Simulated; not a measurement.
## How the vibrations of PIr$_{2}$ change with volume

Method: DFT PBEsol, scalar-relativistic, plane waves, PAW. Cutoff 420 eV, 14×14×14 k-points (Γ-centred), Fermi-Dirac smearing of 0.15 eV. No spin polarisation. Phonons by linear response, acoustic sum rule imposed.

The cell, relaxed at this level:
```cif
data_structure
_symmetry_space_group_name_H-M 'Fm-3m'
_symmetry_Int_Tables_number 225
_cell_length_a 5.5338
_cell_length_b 5.5338
_cell_length_c 5.5338
_cell_angle_alpha 90.000
_cell_angle_beta 90.000
_cell_angle_gamma 90.000
_cell_volume 169.46
loop_
_atom_site_label
_atom_site_type_symbol
_atom_site_symmetry_multiplicity
_atom_site_Wyckoff_symbol
_atom_site_fract_x
_atom_site_fract_y
_atom_site_fract_z
_atom_site_occupancy
P1 P 4 a 0.00000 0.00000 0.00000 1
Ir1 Ir 8 c 0.25000 0.75000 0.75000 1
```

In a metal, frequencies depend on the k mesh and the smearing, soft modes most. Spin–orbit coupling is left out, which can shift energies with elements as heavy as these.


Problem. Give the optical frequencies at Γ (cm⁻¹) at the three volumes and the mode Grüneisen parameters.

Solution.
| 0.98 V | V | 1.02 V | γ | degeneracy |
| --- | --- | --- | --- | --- |
| 193 | 184 | 175 | 2.32 | 3 |
| 347 | 329 | 312 | 2.62 | 3 |

Problem. What pressures hold the two strained cells, and what bulk modulus follows?

Solution. 6.45 GPa at 0.98 V and -5.73 GPa at 1.02 V, so B = −dP/d ln V ≈ 305 GPa.

Wall times, where recorded: PBEsol single point (2 runs, 3 atoms), 5 to 5.3 s each; PBEsol cell relaxation (3 atoms), 18 s; PBEsol phonon run (3 runs), 65 to 82 s each. They ran on one thread of Arm Neoverse V1 or Arm Neoverse V2. This isn't a like-for-like benchmark. The hosts were shared with other jobs. The program was a development build.
